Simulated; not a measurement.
Values for one crystal, relaxed and computed with r²SCAN+D4 (plane waves, PAW); other levels are named.

| Quantity | Result |
|---|---|
| Volume per atom | 19.09 Å³ |
| Electronic character | metallic (no gap) |
| Density of states at the Fermi level | 0.64 states/eV per atom (mean over ±0.08 eV) |
| Formation energy from the elements (no fitted shifts) | -0.53 eV/atom |

Q: Which compound is it?
A. InSb, nearly rock salt
B. Ta2Se, P4/nmm (Ta on 2c, Se on 2c, Ta on 2c)
C. TaSeS, P3m1 (Ta on 1a, Se on 1c, S on 1b)
D. CsB3N3, P6_3/mcm (N on 6g, B on 6g, Cs on 2b)

A: B, Ta2Se, P4/nmm (Ta on 2c, Se on 2c, Ta on 2c)

The workflow started from an entry of the Crystallography Open Database (COD). Its standing as an ambient phase is unchecked. Symmetry was held in the r²SCAN+D4 relaxation; its stability against distortions is not shown here. No spin polarisation was allowed. The references are the lowest solids computed at this level, not always the standard phases. Scalar-relativistic: spin–orbit coupling is off unless named, which matters more the heavier the elements.

Potentials: the later of the program's two PAW sets.
